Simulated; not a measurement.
Gd:
```
Gd
1.0
    0.00000     2.58554     2.58554
    2.58554     0.00000     2.58554
    2.58554     2.58554     0.00000
Gd
1
Direct
  0.00000   0.00000   0.00000
```
The run started spin-polarised and ended ferromagnetic.

Relaxed with r²SCAN. Special points in fractions of this cell's reciprocal vectors: Γ (0.000, 0.000, 0.000); X (0.500, 0.000, 0.500); U (0.625, 0.250, 0.625); K (0.375, 0.375, 0.750); L (0.500, 0.500, 0.500); W (0.500, 0.250, 0.750).

Problem. List the band energies nearest the Fermi level at these points for r²SCAN (plane waves, PAW).

Solution. In eV from the Fermi level; about four levels below and three above (degenerate sets whole), none deeper than 8.9 eV; … stands for higher levels left out; points with the same levels are listed once.

| k | below | above |
|---|---|---|
| Γ ↑ | -5.63 -5.63 -5.63 -5.55 | 1.15 1.15 1.15 |
| X ↑ | -5.65 -5.65 -2.15 -1.88 | 1.64 5.24 5.44 5.44 |
| U ↑ | -5.66 -5.64 -1.54 -1.14 | 0.40 3.44 4.69 |
| L ↑ | -5.64 -5.64 -5.62 -2.94 | 0.42 1.14 1.14 |
| W ↑ | -5.66 -1.03 -0.54 -0.54 | 2.36 5.45 … |
| Γ ↓ | -3.82 | 1.32 1.41 1.41 1.41 |
| X ↓ | -1.57 | 0.37 1.46 1.46 |
| U ↓ | -0.74 | 0.84 1.38 1.46 |
| L ↓ | -0.77 | 1.05 1.45 1.45 |
| W ↓ | -0.52 | 1.30 1.32 1.32 |

Space group Fm-3m (fcc (Cu type)). The first step of the workflow began from a Materials Project structure, measured or hypothetical; the Crystallography Open Database copy checked does not list it. It is not the phase usual at ambient conditions (space group No. 194). The cell was relaxed with r²SCAN under the symmetry of its start; whether a distortion lowers the energy is not shown. Spin order of the final state: ferromagnetic, chosen from 3 collinear starts compared on coarse meshes (ties went to the first, and starts can fall back to one state), not a proven ground state. The 4f shell is in the valence, and the state reached may lie above the lowest one. Other orbital occupations within this spin state were not tried. No Hubbard U is applied. Spin–orbit coupling is left out wherever it is not named.

Potentials: the earlier of the program's two PAW sets. The files were generated under PBE; for other functionals the program regenerates the frozen cores, and for LDA and PBEsol the local potential too.
